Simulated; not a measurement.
Cd2TeS in space group P3m1 (No. 156; Cd on 1c, Cd on 1a, Te on 1a, S on 1c) under volume change, plane-wave PAW r²SCAN, shape and atoms relaxed at each volume.

```tsv
V (Å³/atom)	E − E(relaxed) (meV/atom)	P (GPa)	gap on the k-mesh (eV)
27.388	42.8	5.52	0.54
28.291	18.0	3.37	0.53
29.193	4.2	1.55	0.51
30.096	0.0	0.00	0.48
30.999	3.8	-1.31	0.46
31.902	14.4	-2.42	0.43
32.805	30.8	-3.36	0.40
```

What does a third-order Birch–Murnaghan fit give for V₀, B₀ and B′?

V₀ = 30.10 Å³/atom, B₀ = 47.4 GPa, B′ = 4.5.

How does the gap respond to pressure near equilibrium?

dE_g/d ln V ≈ -0.8 eV, so dE_g/dP = −(dE_g/d ln V)/B₀ ≈ 17 meV/GPa (for the gap sampled on this mesh).

The workflow started from a Materials Project entry (that database holds measured and hypothetical structures alike); the Crystallography Open Database copy checked does not list it. Its standing as an ambient phase is unchecked. The r²SCAN relaxation kept the symmetry of its start; of distortions, only those at the zone centre were tested. Scalar-relativistic: spin–orbit coupling is off unless named, which matters more the heavier the elements.

Potentials: the later of the program's two PAW sets.
